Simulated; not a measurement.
CoGe2:
```yaml
crystal:
  lattice:
    - [4.47201, 0.00000, 0.00000]
    - [-2.23600, 3.87287, 0.00000]
    - [0.00000, 0.00000, 2.56678]
  atoms:
    - { symbol: Co, position: [0.00000, 0.00000, 0.00000] }
    - { symbol: Ge, position: [0.33333, 0.66667, 0.50000] }
    - { symbol: Ge, position: [0.66667, 0.33333, 0.50000] }
```
The run is spin-polarised; directions of the spins, atom by atom: ↑ 0 0.

Relaxed with PBEsol. Special points in fractions of this cell's reciprocal vectors: Γ (0.000, 0.000, 0.000); M (0.500, 0.000, 0.000); K (0.333, 0.333, 0.000); A (0.000, 0.000, 0.500); L (0.500, 0.000, 0.500); H (0.333, 0.333, 0.500).

### Question
List the band energies nearest the Fermi level at these points for plane-wave PAW PBEsol.

### Answer
In eV from the Fermi level; about four levels below and three above (degenerate sets whole), none deeper than 8.9 eV; points with the same levels are listed once.

```tsv
k	below	above
Γ ↑	-1.26 -1.26 -0.35 -0.35	1.55 7.63 11.87
M ↑	-2.37 -1.60 -1.56 -1.21	3.69 5.00 5.57
K ↑	-2.45 -2.45 -1.58 -1.58	1.04 1.04 2.19
A ↑	-0.56 -0.54 -0.29 -0.29	4.82 5.27 5.27
L ↑	-1.92 -1.80 -1.74 -0.45	0.30 0.30 3.20
H ↑	-2.10 -2.10 -1.89 -1.48 -1.48	2.12 5.36 5.36
Γ ↓	-4.69 -4.69 -2.53 -1.23 -1.23	0.21 0.21 0.77 0.77
M ↓	-4.81 -1.81 -1.31 -0.02	0.14 0.20 3.74
K ↓	-7.52 -2.11 -1.61 -1.61	0.17 0.17 1.51 1.51
A ↓	-0.78 -0.51 -0.20 -0.20	0.74 5.02 5.76 5.76
L ↓	-3.25 -0.67 -0.56 -0.39	0.36 0.68 1.19
H ↓	-0.69 -0.69 -0.28 -0.28	2.80 5.54 5.54
```

Space group P6/mmm. The cell is a constructed one: a structure type filled with these elements; neither database checked (COD, Materials Project) lists it. Its standing as an ambient phase is unchecked. The PBEsol relaxation kept the symmetry of its start; its stability against distortions is not shown here. The final state is ferromagnetic, chosen from 5 collinear starts compared on coarse meshes (ties went to the first, and starts can fall back to one state), not a proven ground state. Scalar-relativistic: spin–orbit coupling is off unless named, which matters more the heavier the elements.

Potentials: the earlier of the program's two PAW sets. The files were generated under PBE; for other functionals the program regenerates the frozen cores, and for LDA and PBEsol the local potential too.
